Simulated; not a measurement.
EuIn2:
```xyz
6
Lattice="4.9881 0.0000 0.0000 -2.4941 4.3198 0.0000 0.0000 0.0000 7.8442" Properties=species:S:1:pos:R:3 pbc="T T T"
Eu     0.0000     0.0000     1.9610
Eu     0.0000     0.0000     5.8831
In     0.0000     2.8799     3.5660
In     2.4941     1.4399     4.2782
In     2.4941     1.4399     7.4881
In     0.0000     2.8799     0.3561
```
The run started spin-polarised and ended ferromagnetic, with 14.07 μB per cell.

Relaxed with r²SCAN. Special points in fractions of this cell's reciprocal vectors: Γ (0.000, 0.000, 0.000); M (0.500, 0.000, 0.000); K (0.333, 0.333, 0.000); A (0.000, 0.000, 0.500); L (0.500, 0.000, 0.500); H (0.333, 0.333, 0.500).

Q: List the band energies nearest the Fermi level at these points for plane-wave PAW r²SCAN.

A: In eV from the Fermi level; about four levels below and three above (degenerate sets whole), none deeper than 8.9 eV; points with the same levels are listed once.

| k | below | above |
|---|---|---|
| Γ ↑ | -0.36 -0.36 -0.33 -0.33 -0.11 | 0.30 0.30 0.32 |
| M ↑ | -0.34 -0.33 -0.33 -0.25 -0.24 | 1.21 2.15 2.23 |
| K ↑ | -0.33 -0.32 -0.31 -0.31 | 1.32 1.66 1.99 1.99 |
| A ↑ | -0.22 -0.22 -0.22 -0.22 | 0.67 0.67 1.07 1.07 1.07 1.07 |
| L ↑ | -0.34 -0.34 -0.29 -0.29 | 0.47 0.47 1.26 1.26 |
| H ↑ | -0.34 -0.34 -0.25 -0.25 | 0.72 0.72 2.09 2.09 |
| Γ ↓ | -4.64 -1.42 -1.42 -0.16 | 0.45 0.58 0.58 |
| M ↓ | -2.22 -1.73 -1.64 -1.46 | 0.08 1.65 2.69 |
| K ↓ | -3.39 -1.62 -1.62 -1.38 | 2.21 2.34 2.51 2.51 |
| A ↓ | -0.76 -0.76 -0.76 -0.76 | 0.53 0.53 1.64 1.64 1.64 1.64 |
| L ↓ | -1.53 -1.53 -1.07 -1.07 | 1.00 1.00 1.36 1.36 |
| H ↓ | -2.57 -2.57 -0.96 -0.96 | 1.07 1.07 3.04 3.04 |

Space group P6_3/mmc. The workflow started from a Materials Project entry (that database holds measured and hypothetical structures alike); the Crystallography Open Database files this formula in space group No. 194, but the cells were not matched. Whether it is the stable phase at ambient conditions was not checked. Symmetry was held in the r²SCAN relaxation; whether a distortion lowers the energy is not shown. Magnetic state: ferromagnetic, chosen from 4 collinear starts compared on coarse meshes (ties went to the first, and starts can fall back to one state), not a proven ground state. The 4f shell is in the valence, and the state reached may lie above the lowest one. Other orbital occupations within this spin state were not tried. No Hubbard U is applied. Spin–orbit coupling is left out wherever it is not named.

Potentials: the later of the program's two PAW sets.
